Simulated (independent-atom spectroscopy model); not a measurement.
# X-ray fluorescence of PaBr₃O

Material: PaBr₃O, density 5.778 g/cm³ (from a cell in the Crystallography Open Database). Simulated primary fluorescence of a thick homogeneous sample (Sherman equation, xraylib cascade cross sections); no secondary enhancement or detector response. Only a fixed set of main lines is modelled (Kα, Kβ; from Sc Lℓ, Lη, Lα, Lβ1-4,6,15, Lγ1-3; from Gd Mα and Mβ, which are rough), and Siegbahn partners within 80 eV are merged at their weighted mean. Lines under 1 keV or 0.3 % are left out.

Input settings:

```yaml
task: "xrf"
elements: ["Pa", "Br", "O"]
counts: [1, 3, 1]
density: 5.778   # g/cm^3
photon_energy: 30.0   # keV
incidence_angle: 30   # deg
take_off_angle: 60   # deg
```

Conditions: 30 keV photons, incidence 30°, take-off 60° from the surface.

```tsv
energy (keV)	assignment	relative intensity	depth (μm)
3.086	Pa Mα1,2	1.8	1.6
3.240	Pa Mβ	1.4	1.8
11.372	Pa Lℓ	4.3	12
11.908	Br Kα1,2	100.0	13
13.127	Pa Lα2	8.9	15
13.290	Br Kβ1,3	17.8	15
13.291	Pa Lα1	79.4	15
13.469	Br Kβ2	1.4	15
14.953	Pa Lη	1.1	11
15.350	Pa Lβ6	1.1	12
16.022	Pa Lβ2,15	15.3	12
16.104	Pa Lβ4	4.6	12
16.708	Pa Lβ1	46.4	13
16.931	Pa Lβ3	3.5	11
19.571	Pa Lγ1	10.6	13
19.888	Pa Lγ2	1.4	14
20.101	Pa Lγ3	1.4	14
```

The depth is the 1/e sampling depth of each line in this geometry.

No peak is listed for O: its lines are not excited, lie outside the range or fall under the cut.
